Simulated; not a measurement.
A run. Input:

Input:
```yaml
crystal:
  lattice:
    - [0.0, 2.7096716839, 2.7096716839]
    - [2.7096716839, 0.0, 2.7096716839]
    - [2.7096716839, 2.7096716839, 0.0]
  atoms:
    - { symbol: K, position: [0.0, 0.0, 0.0] }
    - { symbol: F, position: [0.5, 0.5, 0.5] }
kpoints:
  mp_grid: { grid: [9, 9, 9] }
basis: { xc_grid: 2 }
hamiltonian:
  xc: pbe
  pseudopotentials: { paw: { folder: ./paw }, kind: paw }
scf:
  occupations: { method: gaussian, width: 0.01 }
relax:
  f_tol: 0.01
  max_steps: 60
  cell: { stress_tol: 0.015 }
output: { eigenvalues: true }
```

Output (shortened):

```
Pseudopotential: K, paw, valence charge 9
Pseudopotential: F, paw, valence charge 7
Functional definition: PBE
Crystal: 2 atoms, lattice volume = 39.791 Å³
Basis set: ecut = 420 eV, 749 PW (Γ), exchange–correlation on 54×54×54 points (8 copies of the dense FFT grid, shifted against one another)
Bands: 12, of which v1, the nominal top of the filled ones, is band 8 counted from 1 (7 counted from 0)
Symmetry: 48 space group operations
Space group: Fm-3m (ITA 225), of the structure as read, at distance tolerance 3.4e-5 Å
k-points: 35 of 729
SCF iter   1: F=—  HF=-2351.980050 eV  |F-HF|=—  |Δ(HF+E_count)|=         —  Δρ=1.96e-1  dr2=1.33e1  ethr=3.10e-3  ⟨swp⟩=6.6  Hψ=2861  notcnv=0
preconditioner: auto → none
SCF iter   2: F=—  HF=-2348.900279 eV  |F-HF|=—  |Δ(HF+E_count)|=    3.08e0  Δρ=2.86e-2  dr2=4.05e-1  ethr=3.10e-3  ⟨swp⟩=3.3  Hψ=1261  notcnv=0
SCF iter   3: F=—  HF=-2348.811181 eV  |F-HF|=—  |Δ(HF+E_count)|=   8.91e-2  Δρ=9.04e-3  dr2=2.58e-2  ethr=2.53e-3  ⟨swp⟩=2.9  Hψ=701  notcnv=0
SCF iter   4: F=—  HF=-2348.808445 eV  |F-HF|=—  |Δ(HF+E_count)|=   2.74e-3  Δρ=2.92e-3  dr2=3.10e-3  ethr=1.61e-4  ⟨swp⟩=2.8  Hψ=703  notcnv=0
SCF iter   5: F=—  HF=-2348.807716 eV  |F-HF|=—  |Δ(HF+E_count)|=   7.29e-4  Δρ=1.13e-3  dr2=5.74e-4  ethr=1.94e-5  ⟨swp⟩=3.3  Hψ=681  notcnv=0
SCF iter   6: F=—  HF=-2348.807569 eV  |F-HF|=—  |Δ(HF+E_count)|=   1.47e-4  Δρ=4.06e-4  dr2=7.79e-5  ethr=3.59e-6  ⟨swp⟩=2.5  Hψ=622  notcnv=0
SCF iter   7: F=—  HF=-2348.807543 eV  |F-HF|=—  |Δ(HF+E_count)|=   2.63e-5  Δρ=2.08e-5  dr2=3.04e-7  ethr=4.87e-7  ⟨swp⟩=2.0  Hψ=605  notcnv=0
SCF iter   8: F=-2348.807543 eV  HF=-2348.807543 eV  |F-HF|=1.89e-8  |Δ(HF+E_count)|=   1.04e-8  Δρ=7.20e-6  dr2=2.39e-8  ethr=6.25e-10  ⟨swp⟩=5.5  Hψ=2250  notcnv=0
SCF 1 converged in 8 iterations: F = -2348.807543 eV  dr2 = 2.39e-8
relax step   1: F+E_penalty+E_count = -2348.80754289 eV  Δ(F+E_penalty+E_count) = +0.000e0 eV  max|allowed force component| = 0.0 eV/Å  Δτ_max = 0.0000 Å  P = +0.023 GPa  Ω = 39.791 Å³  (8 SCF iters, dr2 threshold 1.00e-7 eV, accepted)
Crystal: 2 atoms, lattice volume = 39.821 Å³
iter 1 solved again at ethr=1.33e-8 eV; its pass at ethr=3.10e-3 eV (dr2=2.12e-6 eV) is discarded
SCF iter   1: F=—  HF=-2348.807525 eV  |F-HF|=—  |Δ(HF+E_count)|=         —  Δρ=7.03e-5  dr2=2.43e-6  ethr=1.33e-8  ⟨swp⟩=2.2  Hψ=2851  notcnv=0
preconditioner: auto → none
SCF iter   2: F=—  HF=-2348.807514 eV  |F-HF|=—  |Δ(HF+E_count)|=   1.14e-5  Δρ=7.51e-5  dr2=1.08e-6  ethr=1.33e-8  ⟨swp⟩=2.0  Hψ=665  notcnv=0
SCF iter   3: F=—  HF=-2348.807514 eV  |F-HF|=—  |Δ(HF+E_count)|=   2.73e-7  Δρ=1.55e-5  dr2=4.46e-8  ethr=6.77e-9  ⟨swp⟩=2.0  Hψ=525  notcnv=0
SCF iter   4: F=-2348.807514 eV  HF=-2348.807514 eV  |F-HF|=6.15e-10  |Δ(HF+E_count)|=   8.54e-9  Δρ=1.88e-6  dr2=7.87e-10  ethr=8.25e-12  ⟨swp⟩=3.0  Hψ=1569  notcnv=0
SCF 2 converged in 4 iterations: F = -2348.807514 eV  dr2 = 7.87e-10
relax step   2: F+E_penalty+E_count = -2348.80751368 eV  Δ(F+E_penalty+E_count) = +2.921e-5 eV  max|allowed force component| = 0.0 eV/Å  Δτ_max = 0.0000 Å  P = -0.001 GPa  Ω = 39.821 Å³  energy of the carried Pulay correction = -3.138e-5 eV  (4 SCF iters, dr2 …
Crystal: 2 atoms, lattice volume = 39.821 Å³
iter 1 solved again at ethr=1.29e-6 eV; its pass at ethr=3.10e-3 eV (dr2=2.07e-4 eV) is discarded
SCF iter   1: F=—  HF=-2348.807589 eV  |F-HF|=—  |Δ(HF+E_count)|=         —  Δρ=1.10e-5  dr2=1.56e-8  ethr=1.29e-6  ⟨swp⟩=2.2  Hψ=3732  notcnv=0
preconditioner: auto → none
SCF iter   2: F=—  HF=-2348.807579 eV  |F-HF|=—  |Δ(HF+E_count)|=   9.99e-6  Δρ=9.42e-6  dr2=2.59e-8  ethr=9.74e-11  ⟨swp⟩=2.8  Hψ=795  notcnv=0
SCF iter   3: F=—  HF=-2348.807579 eV  |F-HF|=—  |Δ(HF+E_count)|=   5.52e-9  Δρ=2.90e-6  dr2=1.69e-9  ethr=9.74e-11  ⟨swp⟩=2.0  Hψ=525  notcnv=0
SCF iter   4: F=—  HF=-2348.807579 eV  |F-HF|=—  |Δ(HF+E_count)|=  6.83e-10  Δρ=1.07e-6  dr2=3.82e-10  ethr=1.06e-11  ⟨swp⟩=2.0  Hψ=676  notcnv=0
SCF iter   5: F=—  HF=-2348.807579 eV  |F-HF|=—  |Δ(HF+E_count)|=  8.91e-11  Δρ=6.22e-7  dr2=1.16e-10  ethr=2.39e-12  ⟨swp⟩=2.0  Hψ=571  notcnv=0
SCF iter   6: F=—  HF=-2348.807579 eV  |F-HF|=—  |Δ(HF+E_count)|=  1.86e-11  Δρ=1.77e-7  dr2=8.75e-12  ethr=1.00e-12  ⟨swp⟩=2.3  Hψ=619  notcnv=0
SCF iter   7: F=-2348.807579 eV  HF=-2348.807579 eV  |F-HF|=9.09e-13  |Δ(HF+E_count)|=  1.82e-12  Δρ=4.90e-8  dr2=6.54e-13  ethr=1.00e-12  ⟨swp⟩=3.9  Hψ=1626  notcnv=0
SCF 3 converged in 7 iterations: F = -2348.807579 eV  dr2 = 6.54e-13
relax step   3: F+E_penalty+E_count = -2348.80757871 eV  Δ(F+E_penalty+E_count) = -6.503e-5 eV  max|allowed force component| = 0.0 eV/Å  Δτ_max = 0.0000 Å  P = +0.001 GPa  Ω = 39.821 Å³  stress off target by 1.38e-3 GPa  SCF on the basis re-selected at this …
basis re-selected at this cell: Δ(F+E_penalty+E_count) = -6.503e-5 eV, ΔP = +0.002 GPa vs the last step
the relaxation is at rest under the 48 symmetry operations that the run kept from its start: a minimum is not shown …
SCF converged after 7 iterations
Free energy (F): -2348.807579 eV
Harris-Foulkes:  -2348.807579 eV  (|F-HF|=9.09e-13)
Internal energy: -2348.807579 eV  (E = F + TS)
E sigma→0 (E₀):  -2348.807579 eV
Fermi energy:    4.143322 eV
--- Per-component energies (eV) ---
  E_band       = -130.836019
  E_kinetic    = 453.616176
  E_local      = -1138.572887  (includes V_loc(G=0)·N_el)
  E_nonlocal   = 99.588030
  E_hartree    = 411.111063
  E_xc         = -213.765019
  E_vxc        = -265.832736  (∫ρ·V_xc dr)
  E_paw        = -986.766421  (= ΣΔE_a)
  E_vpaw       = -101.857408  (= ΣTr[D̂ρ^β])
  E_aug_tail   = 0.000695  (compensation charges beyond the density's cutoff)
  E_ewald      = -974.019215
  E_smearing   =  0.000000  (= −TS)
  E_closure    = 0.000000  (closes the sum)
  Σ components = -2348.807579   (vs F -2348.807579, Δ=0.00e0)
  [band-id]    e_kinetic+e_local+e_nonlocal+2·e_hartree+e_vxc+e_vpaw+e_augmentation_tail = -130.836005   (vs E_band -130.836019, Δ=1.41e-5)
--- Forces (eV/Å), atoms counted from 1 ---
  atom   1  K      0.00000000     0.00000000     0.00000000
  atom   2  F      0.00000000     0.00000000     0.00000000
  max |Σ_I F_I| component: 0.0 eV/Å
--- Stress (GPa, compression-positive) ---
        0.001380       0.000000       0.000000
        0.000000       0.001380       0.000000
        0.000000       0.000000       0.001380
  P = ⅓ Tr σ = 0.0014 GPa (0.014 kbar)
--- Band table (eV; the first three rows and the last of 35) ---
  k-point 0: bands = ["-25.0824", "-17.4664", "-8.3619", "-8.3619", "-8.3619", "1.1626", "1.1626", "1.1626", "7.1240", "11.7165", "11.7165", "11.7165"]
  k-point 1: bands = ["-25.0735", "-17.4742", "-8.3917", "-8.3660", "-8.3660", "1.0566", "1.1244", "1.1244", "7.4563", "11.5166", "11.8730", "11.8730"]
  k-point 2: bands = ["-25.0508", "-17.4941", "-8.4666", "-8.3762", "-8.3762", "0.8168", "1.0299", "1.0299", "8.3239", "11.1801", "12.2770", "12.2770"]
  k-point 34: bands = ["-24.9872", "-17.4968", "-8.7058", "-8.6646", "-8.4445", "0.7823", "0.9563", "1.0051", "10.5190", "10.9408", "12.1510", "14.2467"]
--- Relaxed structure (2 steps of the walk, 2 accepted, 1 SCFs on fresh bases) ---
  F+E_penalty+E_count = -2348.80757871 eV   max|allowed force component| = 0.0 eV/Å   (the final SCF, on the basis selected at the relaxed cell)
  cell:  # Å, volume = 39.8214 Å³
    - [0.0, 2.7103708529392034, 2.7103708529392034]
    - [2.7103708529392034, 0.0, 2.7103708529392034]
    - [2.7103708529392034, 2.7103708529392034, 0.0]
  atoms:
    - { symbol: K, position: [0.0, 0.0, 0.0] }
    - { symbol: F, position: [0.5, 0.5, 0.5] }
```

Cost: roughly 7 core-seconds on shared cores.

The PBE relaxation kept the symmetry of its start.

Potentials: the earlier of the program's two PAW sets.

The program is a plane-wave DFT code.
